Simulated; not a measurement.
An input:

Input:
```yaml
crystal:
  lattice:
    - [-2.0175748404, 2.0175748404, 5.1237736223]
    - [2.0175748404, -2.0175748404, 5.1237736223]
    - [2.0175748404, 2.0175748404, -5.1237736223]
  atoms:
    - { symbol: Y, position: [0.0, 0.0, 0.0] }
    - { symbol: Cu, position: [0.75, 0.25, 0.5] }
    - { symbol: Cu, position: [0.25, 0.75, 0.5] }
    - { symbol: Ge, position: [0.6196192364, 0.6196192364, 0.0] }
    - { symbol: Ge, position: [0.3803807636, 0.3803807636, 0.0] }
kpoints:
  mp_grid: { grid: [14, 14, 14] }
hamiltonian:
  xc: r2scan
  pseudopotentials: { paw: { folder: ./paw }, kind: paw }
scf:
  occupations: { method: gaussian, width: 0.05 }
relax:
  f_tol: 0.01
  max_steps: 60
  cell: { stress_tol: 0.015 }
output: { eigenvalues: true }
```

How many symmetry operations and irreducible k-points will the run report?

16 operations, 244 of 2744 k-points.

With a cutoff of 500 eV, how many plane waves at Γ?

2115.

It took around 5 core-minutes (rough) on shared server cores.

Space group I4/mmm. The first step of the workflow began from a Materials Project structure, measured or hypothetical; the Crystallography Open Database copy checked does not list it. Whether it is the stable phase at ambient conditions was not checked. Symmetry was held in the r²SCAN relaxation; its stability against distortions is not shown here. No spin polarisation was allowed.

Potentials: the earlier of the program's two PAW sets. The files were generated under PBE; for other functionals the program regenerates the frozen cores, and for LDA and PBEsol the local potential too.

The program is a plane-wave DFT code.
